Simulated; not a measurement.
A starting guess for Ce:

```
CELL_PARAMETERS angstrom
      0.00000     2.58000     2.58000
      2.58000     0.00000     2.58000
      2.58000     2.58000     0.00000
ATOMIC_POSITIONS crystal
  Ce 0.00000 0.00000 0.00000
```
Starting moments (μB, in the order of the atoms Ce): 1.0.

**Question.** What pressure does plane-wave PAW PBE find here?

**Answer.** -5.2 GPa.

**Question.** Cell and atoms are relaxed under the start's symmetry. What changes?

**Answer.** The volume shrinks by 22.8 % and the energy changes by -184 meV/atom; space group Fm-3m. Structure at the end of this first relaxation, on a coarse k-mesh:
```
CELL_PARAMETERS angstrom
      0.00000     2.36701     2.36701
      2.36701     0.00000     2.36701
      2.36701     2.36701     0.00000
ATOMIC_POSITIONS crystal
  Ce 0.00000 0.00000 0.00000
```

Symmetry was held in the PBE relaxation. The workflow began spin-polarised and lost its moments. The 4f shell is in the valence. No Hubbard U is applied. Scalar-relativistic: spin–orbit coupling is off unless named, which matters more the heavier the elements.

Potentials: the earlier of the program's two PAW sets.
